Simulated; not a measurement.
FeP4: computed property card

FeP₄:
```yaml
crystal:
  lattice:
    - [2.50568, -5.12005, 0.00000]
    - [2.50568, 5.12005, 0.00000]
    - [0.00000, 0.00000, 5.53744]
  atoms:
    - { symbol: Fe, position: [0.17417, 0.82583, 0.75000] }
    - { symbol: Fe, position: [0.82583, 0.17417, 0.25000] }
    - { symbol: P, position: [0.00319, 0.63662, 0.13219] }
    - { symbol: P, position: [0.99681, 0.36338, 0.63219] }
    - { symbol: P, position: [0.63662, 0.00319, 0.86781] }
    - { symbol: P, position: [0.36338, 0.99681, 0.36781] }
    - { symbol: P, position: [0.30616, 0.26921, 0.80160] }
    - { symbol: P, position: [0.69384, 0.73079, 0.30160] }
    - { symbol: P, position: [0.26921, 0.30616, 0.19840] }
    - { symbol: P, position: [0.73079, 0.69384, 0.69840] }
```

Space group C222_1 (No. 20); conventional cell a = 5.0114 Å, b = 10.2401 Å, c = 5.5374 Å, α = 90.00°, β = 90.00°, γ = 90.00°.

Method: DFT-PBE with PAW potentials. Geometry: relaxed at this level of theory. Other levels are named where they apply.

**Cell and energy**

- Volume per atom = 14.21 Å³
- Density = 4.20 g/cm³
- Formation energy from the elements (no fitted shifts) = -0.40 eV/atom

**Electronic structure**

Band gap: 0.81 eV (indirect)
Valence-band maximum: at Y (k = 0.500, 0.500, 0.000 in fractions of the reciprocal vectors)
Conduction-band minimum: on the T–Y line, 24 % of the way from T (k = -0.500, -0.500, 0.380 in fractions of the reciprocal vectors) (2 equivalent valleys)
Smallest direct gap on the standard path: 1.06 eV
Electron effective mass: 0.36, 0.60, 1.2 mₑ (principal values)
Hole effective mass: 0.44, 0.67, 1.1 mₑ (principal values)

**Mechanics**

- Bulk modulus (Birch–Murnaghan fit) = 140 GPa
- Pressure derivative B′ = 4.6

The workflow started from a Materials Project entry (that database holds measured and hypothetical structures alike); the Crystallography Open Database files this formula in space group No. 20, but the cells were not matched. Whether it is the stable phase at ambient conditions was not checked. The cell was relaxed with PBE under the symmetry of its start; whether a distortion lowers the energy is not shown. The run is not spin-polarised. The references are the lowest solids computed at this level, not always the standard phases.

Potentials: the later of the program's two PAW sets.
